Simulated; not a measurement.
The relaxed structure here is a generated cell of AlAu: the first start was made by a random draw of sites in a space group, and the end was not matched to a known phase here, so it may be hypothetical.

A relaxed structure of AlAu. Space group Fmmm (No. 69). Computed with PBE (plane waves to 420 eV, PAW, scalar-relativistic).

Space group Fmmm (No. 69); a = 4.7021 Å, b = 11.9833 Å, c = 12.2629 Å, α = 90.00°, β = 90.00°, γ = 90.00°

```json
[
 {"atom": "Al", "site": "16m", "symmetry": "m..", "x": "0.0000", "y": "0.1744", "z": "0.1089"},
 {"atom": "Au", "site": "16m", "symmetry": "m..", "x": "0.0000", "y": "0.1173", "z": "0.3221"}
]
```
(The calculation used a cell of 8 atoms; values per cell refer to that cell.)

* **Volume per atom**: 21.59 Å³
* **Band gap**: no gap (metallic)
* **Density of states at the Fermi level**: about 0.40 states/eV/atom (0.05 eV Fermi–Dirac broadening, 11×11×11 k-mesh)
* **Shortest distances**: Al–Au 2.59 Å; Al–Al 2.67 Å; Au–Au 2.81 Å
* **k-mesh**: 11×11×11

Band energies at high-symmetry points (eV from the Fermi level; labels of this space group; no spin-orbit coupling), from −5 eV up to 3.3 eV:

```tsv
point	energies
Γ	-4.98 -4.79 -4.64 -4.41 -4.27 -4.24 -3.98 -3.91 -3.79 -3.63 -3.56 -3.41 -2.38 -2.35 -1.38 -0.95 0.43 1.05 1.07 1.08 1.69 2.08 2.46 2.99
Y	-4.90 -4.80 -4.72 -4.27 -4.27 -4.21 -4.08 -3.96 -3.54 -3.47 -2.61 -2.53 -2.28 -2.03 -0.93 0.73 0.81 1.15 2.24 2.47 2.71
T	-4.83 -4.70 -4.62 -4.28 -4.23 -4.14 -4.12 -4.03 -3.83 -3.76 -3.52 -3.17 -1.69 -0.76 0.73 1.63 1.79 2.33 2.40 2.57 2.70 2.94
Z	-4.78 -4.66 -4.39 -4.17 -4.16 -4.12 -3.98 -3.89 -3.76 -3.59 -2.68 -2.51 -2.04 -0.57 -0.50 -0.41 0.43 0.45 1.01 2.84 2.85 3.30 3.35
Σ0	-4.84 -4.53 -4.39 -4.26 -4.24 -4.10 -4.04 -3.94 -3.72 -3.51 -3.35 -3.19 -1.70 -1.09 -0.67 1.00 1.59 1.75 3.25 3.33
U0	-4.84 -4.53 -4.39 -4.26 -4.24 -4.10 -4.04 -3.94 -3.72 -3.51 -3.35 -3.19 -1.70 -1.09 -0.67 1.00 1.59 1.75 3.25 3.33
C0	-4.87 -4.80 -4.76 -4.73 -4.54 -4.44 -4.39 -4.11 -4.02 -3.84 -3.73 -3.55 -3.53 -2.06 -1.42 -1.08 -0.61 -0.39 0.14 0.16 1.10
A0	-4.87 -4.80 -4.76 -4.73 -4.54 -4.44 -4.39 -4.11 -4.02 -3.84 -3.73 -3.55 -3.53 -2.06 -1.42 -1.08 -0.61 -0.39 0.14 0.16 1.10
```

No spin polarisation in the result.

The run could not lower the symmetry of its start; a shaken copy of this end point relaxes with PBE to P-1 (No. 2), 0.27 eV/atom lower.
